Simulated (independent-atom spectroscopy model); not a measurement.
**X-ray reflectivity of Ta / Ga₂O₃ / Si**

Model calculation of the specular X-ray reflectivity by Parratt recursion with Névot-Croce roughness and Henke factors; no beam divergence or background; θ is the grazing angle of incidence, not 2θ. Photon energy 8047.8 eV; layers from the top.

| layer | density (g/cm³) | thickness (nm) | roughness of its top (nm) |
| --- | --- | --- | --- |
| Ta | 16.64 | 1.63 | 0.54 |
| Ga₂O₃ | 5.45 | 43.7 | 0.54 |
| Si | 2.33 | substrate | 0.38 |

```tsv
θ (°)	log₁₀ R
0.07	-0.01
0.09	-0.01
0.11	-0.02
0.13	-0.02
0.15	-0.03
0.17	-0.03
0.19	-0.03
0.21	-0.04
0.23	-0.04
0.25	-0.05
0.27	-0.06
0.29	-0.07
0.31	-0.10
0.33	-0.44
0.35	-0.39
0.37	-0.91
0.39	-0.63
0.41	-0.78
0.43	-1.16
0.45	-0.90
0.47	-0.93
0.49	-1.27
0.51	-1.26
0.53	-1.09
0.55	-1.21
0.57	-1.49
0.59	-1.44
0.61	-1.30
0.63	-1.39
0.65	-1.63
0.67	-1.65
0.69	-1.51
0.71	-1.53
0.73	-1.73
0.75	-1.86
0.77	-1.73
0.79	-1.67
0.81	-1.80
0.83	-2.00
0.85	-1.98
```

The reflectivity stays below one half from 0.33° on. Away from its ends the grid shows 8 minima deeper than 0.02 in log₁₀ R, and log₁₀ R is -2.0 at 0.85°.
